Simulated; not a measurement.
Settings compared: CrS₂Cl

Input:

```yaml
crystal:
  lattice:
    - [3.554447, -0.001415, 0.015031]
    - [-1.778449, 3.076486, -0.012433]
    - [-1.74659, 1.014237, 7.333898]
  atoms:
    - { symbol: Cl, position: [0.155524, 0.808389, 0.503813], spin: -0.5 }
    - { symbol: S, position: [0.408539, 0.626619, 0.182437], spin: -0.3 }
    - { symbol: Cr, position: [0.000137, 0.968044, 0.01308], spin: 2.5 }
    - { symbol: S, position: [0.607, 0.351793, 0.839854], spin: -0.3 }
kpoints:
  mp_grid: { grid: [6, 6, 3], shift: [0.0, 0.0, 0.0] }
magnetization:
  spin_polarized: true
scf:
  occupations: { method: gaussian, width: 0.0274 }
hamiltonian:
  pseudopotentials: { kind: paw }
  xc: r2scan
basis:
  ecutwfc: 500
output:
  forces: true
  stress: true
  eigenvalues: true
```

The command:

```bash
dft run input.yaml --threads 1 --pin off --max-ram 2560MiB --backend cpu --events-out ev --progress --plain --runs-dir out
```

Origin of the cell: a cell with some sites substituted, so it need not be a known compound.

Output of this run (shortened):

```
Pseudopotentials: kind: paw
Pseudopotential: Cl, paw, valence charge 7, recommended cutoff 500 eV (meta_gga), Cl.paw
Pseudopotential: S, paw, valence charge 6, recommended cutoff 500 eV (meta_gga), S.paw
Pseudopotential: Cr, paw, valence charge 14, recommended cutoff 500 eV (meta_gga), Cr.paw
Functional definition: r2SCAN
  exchange = r2scan_x(k0 = k0, k1 = k1, a1 = a1)
  correlation = r2scan_c
Crystal: 4 atoms, lattice volume = 80.278 Å³
Basis set: ecut = 500 eV, 2055 PW (Γ), exchange–correlation on 108×108×240 points (64 copies of the dense FFT grid, shifted against one another)
Bands: 23, of which v1, the nominal top of the filled ones, is band 17 counted from 1 (16 counted from 0)
Symmetry: 1 space group operations
[… 13 lines left out …]
Initial density: superposition of atomic densities (chi_scale 0.1, normalization cell, long waves 3 % of neutral atoms (reshape's long-wave potential 1.03 eV rms, cloud 2.41 Å wide))
Starting moments: Σ|m| = 3.6 μB on 4 of 4 sites
Functional: x = r2scan, c = r2scan; τ floored in thin density (d = 2e-4 eV/Å³)
SCF iter   1: F=—  HF=-6281.434593 eV  Δρ=6.89e-2  dr2=3.48e1  dr2_τ=1.11e-1  dr2_m=5.46e-1  M=1.684 μB ∫|m|=3.847 μB
SCF iter   2: F=—  HF=-6281.098306 eV  Δρ=3.78e-2  dr2=2.09e1  dr2_τ=1.11e-2  dr2_m=6.25e-2  M=1.538 μB ∫|m|=4.243 μB  defer=174  κ⁻¹=1.0e0(r=1)
SCF iter   3: F=—  HF=-6278.731516 eV  Δρ=2.90e-2  dr2=7.76e0  dr2_τ=1.75e-2  dr2_m=2.36e-1  M=1.300 μB ∫|m|=4.611 μB  defer=173  κ⁻¹=3.6e-2(r=2)
SCF iter   4: F=—  HF=-6276.994676 eV  Δρ=2.16e-2  dr2=1.72e0  dr2_τ=1.56e-2  dr2_m=3.84e-2  M=1.254 μB ∫|m|=4.563 μB  defer=196  κ⁻¹=1.6e-2(r=3)
SCF iter   5: F=—  HF=-6278.100119 eV  Δρ=1.32e-2  dr2=5.91e-1  dr2_τ=2.94e-3  dr2_m=3.80e-3  M=1.321 μB ∫|m|=4.409 μB  defer=193  κ⁻¹=1.3e-2(r=4)
[… 12 lines left out …]
SCF iter  18: F=—  HF=-6279.170657 eV  Δρ=2.00e-5  dr2=9.32e-7  dr2_τ=4.96e-9  dr2_m=4.20e-8  M=1.528 μB ∫|m|=4.197 μB  defer=182  κ⁻¹=3.7e-5(r=8)
SCF iter  19: F=—  HF=-6279.170656 eV  Δρ=1.20e-5  dr2=2.68e-7  dr2_τ=3.67e-9  dr2_m=3.98e-8  M=1.528 μB ∫|m|=4.196 μB  defer=182  κ⁻¹=3.5e-5(r=8)
SCF iter  20: F=—  HF=-6279.170657 eV  Δρ=7.73e-6  dr2=1.21e-7  dr2_τ=9.93e-10  dr2_m=9.59e-9  M=1.529 μB ∫|m|=4.195 μB  defer=182  κ⁻¹=2.7e-5(r=8)
SCF iter  21: F=—  HF=-6279.170657 eV  Δρ=4.66e-6  dr2=2.89e-8  dr2_τ=6.21e-10  dr2_m=7.85e-9  M=1.529 μB ∫|m|=4.195 μB  defer=182  κ⁻¹=1.9e-5(r=8)
SCF iter  22: F=-6279.170657 eV  HF=-6279.170657 eV  Δρ=4.16e-6  dr2=3.44e-8  dr2_τ=6.04e-10  dr2_m=4.54e-9  M=1.529 μB ∫|m|=4.195 μB
SCF 1 converged in 22 iterations: F = -6279.170657 eV  dr2 = 3.44e-8
this state was not tested for a lower state beside it, because the mixer in use, unlike msr1, does not test its closes by its own steps (another_mixer; see scf.mixing.algorithm and scf.lower_state_search)
SCF converged after 22 iterations
Magnetization: 1.5287 μB (17.2644 up, 15.7356 down)
Absolute magnetization: 4.1942 μB (∫|ρ↑−ρ↓|, with the PAW one-centre terms)
Spin contamination: 1.0097 ħ² per cell (⟨S²⟩ above its minimum at these occupations)
Per-site moments (μB) at R_I (Å): [(-0.506137, 1.270948), (-0.310592, 0.962985), (2.540343, 0.962985), (-0.313692, 0.990796)]
Free energy (F): -6279.170657 eV
Harris-Foulkes:  -6279.170657 eV  (|F-HF|=9.16e-9)
Internal energy: -6279.169473 eV  (E = F + TS)
E sigma→0 (E₀):  -6279.170065 eV
Entropy (-TS):   -0.001184 eV (-0.296 meV/atom)
Fermi energy:    5.265855 eV
--- Per-component energies (eV) ---
  E_band       = -356.088622
  E_kinetic    = 708.301110
  E_local      = -3015.790785  (includes V_loc(G=0)·N_el)
  E_nonlocal   = 166.792361
  E_hartree    = 1263.417013
  E_xc         = -420.309997
  E_vxc        = -516.768193  (∫ρ·V_xc dr)
  E_paw        = -3089.177754  (= ΣΔE_a)
  E_vpaw       = -253.741691  (= ΣTr[D̂ρ^β])
  E_aug_tail   = 0.000267  (compensation charges beyond the density's cutoff)
  E_vtau       = 28.277281  (kinetic-family band-sum trace: ∫τ·v_τ [+ j·A + Jᵃ·Aᵃ] dr)
  E_ewald      = -1891.773419
  E_core_change = -0.628268  (= ΣΔE_core)
[… 3 lines left out …]
--- Forces (eV/Å), atoms counted from 1 ---
  atom   1  Cl    -0.002268    -0.023533     0.207797
  atom   2  S      0.042295    -0.484754    -0.241500
  atom   3  Cr    -0.058219     0.254636    -0.250316
  atom   4  S      0.018179     0.253639     0.284068
  max |Σ_I F_I| component: 4.81e-5 eV/Å
--- Stress (GPa, compression-positive) ---
       -3.829657       0.142397       0.122877
        0.142402      -5.685855      -1.856348
        0.122851      -1.856295      -2.314625
  P = ⅓ Tr σ = -3.9434 GPa (-39.434 kbar)
```

The same input was run again with these changes:

1. `scf.occupations.method` gaussian → fermi_dirac; `scf.occupations.width` 0.0274 → 0.005; `basis.ecutrho_ratio` default → 4
2. `scf.convergence.dr2_threshold` default → 1.0e-11; `scf.occupations.method` gaussian → fermi_dirac; `scf.occupations.width` 0.0274 → 0.025; `kpoints.mp_grid.grid` [6, 6, 3] → [8, 8, 4]
3. `scf.n_extra_bands` default → 32
4. `crystal.symmetry` default → { detect: false }; `scf.lower_state_search` default → "off"; `basis.ecutwfc` 500 → "200 eV"

```json
{"run": "base", "end": "converged", "SCF iterations": "22", "P (GPa)": "-3.94", "max force component (eV/Å)": "0.485", "moment (μB)": "1.53", "ΔE(σ→0) (meV/atom)": "0"}
{"run": "1", "end": "converged", "SCF iterations": "23", "P (GPa)": "-3.95", "max force component (eV/Å)": "0.487", "moment (μB)": "1.54", "ΔE(σ→0) (meV/atom)": "0.01"}
{"run": "2", "end": "cut by time", "SCF iterations": "19", "P (GPa)": "–", "max force component (eV/Å)": "–", "moment (μB)": "–", "ΔE(σ→0) (meV/atom)": "–"}
{"run": "3", "end": "converged", "SCF iterations": "22", "P (GPa)": "-3.94", "max force component (eV/Å)": "0.485", "moment (μB)": "1.53", "ΔE(σ→0) (meV/atom)": "0.00"}
{"run": "4", "end": "converged", "SCF iterations": "22", "P (GPa)": "-6.95", "max force component (eV/Å)": "0.642", "moment (μB)": "1.52", "ΔE(σ→0) (meV/atom)": "2332.28"}
```

Energies are compared only where functional, datasets, charge and starting cell are the same.

Not properties of the system: run 4 (too coarse or loose: `basis.ecutwfc` = "200 eV").

Caveats of the base run: one start, so the magnetic state may not be the lowest; the k mesh is coarse if the cell is a metal.

Run 4: the cutoff lies below the datasets' advice.

The base run ran for 5 min on 1 thread of AMD EPYC 7571 (shared host), peak memory 0.69 GiB, from the program's own first density.
